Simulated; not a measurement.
An input:

Input:
```yaml
crystal:
  lattice:
    - [3.6807370999, 0.0, 0.0]
    - [-1.8403685499, 3.1876118332, 0.0]
    - [0.0, 0.0, 6.6472901625]
  atoms:
    - { symbol: Ti, position: [0.0, 0.0, 0.9785060407] }
    - { symbol: Te, position: [0.6666666667, 0.3333333333, 0.2515803748] }
    - { symbol: Se, position: [0.3333333333, 0.6666666667, 0.7699235844] }
kpoints:
  mp_grid: { grid: [13, 13, 6] }
hamiltonian:
  xc: r2scan
  pseudopotentials: { paw: { folder: ./paw }, kind: paw }
scf:
  occupations: { method: gaussian, width: 0.05 }
relax:
  f_tol: 0.01
  max_steps: 60
  cell: { stress_tol: 0.008 }
output: { eigenvalues: true }
```

Question: How many symmetry operations and irreducible k-points will the run report?

Answer: 6 operations, 112 of 1014 k-points.

Question: With a cutoff of 500 eV, how many plane waves at Γ?

Answer: 2005.

It took about 6 core-minutes (a rough figure) on shared server cores.

Space group P3m1. The first step of the workflow began from a Materials Project structure, measured or hypothetical; the Crystallography Open Database copy checked does not list it. Whether it is the stable phase at ambient conditions was not checked. The r²SCAN relaxation kept the symmetry of its start; its stability against distortions is not shown here. The run is not spin-polarised. A crystal of weakly bound layers computed without a dispersion correction: the cell and the soft elastic constants depend strongly on that. Scalar-relativistic: spin–orbit coupling is off unless named, which matters more the heavier the elements.

Potentials: the earlier of the program's two PAW sets. The files were generated under PBE; for other functionals the program regenerates the frozen cores, and for LDA and PBEsol the local potential too.

The program is a plane-wave DFT code.
